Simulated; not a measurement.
Mo2H2NO2:
```
CELL_PARAMETERS angstrom
      3.02115     0.00000     0.00000
     -1.51058     2.61640     0.00000
      0.00000     0.00000    41.00000
ATOMIC_POSITIONS crystal
  H  0.00000 0.00000 0.41203
  O  0.00000 0.00000 0.43588
  Mo 0.66667 0.33333 0.47142
  N  0.00000 0.00000 0.50000
  Mo 0.33333 0.66667 0.52858
  O  0.00000 0.00000 0.56412
  H  0.00000 0.00000 0.58797
```
The layer is periodic in x and y and isolated along z.

Relaxed with PBE.

Question: Decompose the optical modes at Γ and say which are infrared and Raman allowed.

Answer: Point group -3m: 3A1g + 3A2u + 3Eg + 3Eu. Infrared: A2u, Eu. Raman: A1g, Eg.

Question: Assign frequencies (DFPT, plane-wave PAW PBE).

Answer: Eu 106, Eg 139, Eg 153, Eu 215, A1g 216, Eu 415, Eg 424, A1g 433, A2u 439, A2u 553, A1g 3498, A2u 3500 cm⁻¹.

Space group P-3m1 (M2XT2 MXene (hcp sites)-type). The layer was typed in or built on a layer type; whether it exists free-standing was not checked. The cell was relaxed with PBE under the symmetry of its start; whether a distortion lowers the energy is not shown. The workflow began spin-polarised and lost its moments. No Hubbard U is applied. As this level gives no gap, phonon frequencies hold no LO–TO term and depend on the k-mesh and smearing (Fermi–Dirac, 0.1 eV here).

Potentials: the later of the program's two PAW sets.
